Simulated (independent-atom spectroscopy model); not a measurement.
Calculated for a thin film: kinematic factor at the mean atomic weight, Rutherford cross section in the laboratory frame with L'Ecuyer screening, area = atoms × cross section. Energy loss, isotope splitting and nuclear resonances are left out, resolution is ideal, and atoms about as light as the ion give no peak. Conditions: 2 MeV ⁴He ions, scattering angle 150°.

**Question.** Which composition gives this spectrum?

```tsv
energy (keV)	relative intensity
1614	19.2
1741	44.0
1836	100.0
```

In this model the signal per atom, relative to the largest, is 0.192 for the peak at 1614, 0.440 for the peak at 1741, 1.00 for the peak at 1836.

A. Lu₂Ga₃Ag₃
B. Lu₂Ga₃Ag
C. LuGaAg
D. Lu₂Ga₂Ag₃

**Answer.** C. Assignments: 1614 Ga, 1741 Ag, 1836 Lu. Intensity over signal per atom gives Ga 19.2/0.192 ≈ 100, Ag 44.0/0.440 ≈ 100, Lu 100.0/1.00 ≈ 100, in the ratio 1 : 1 : 1.
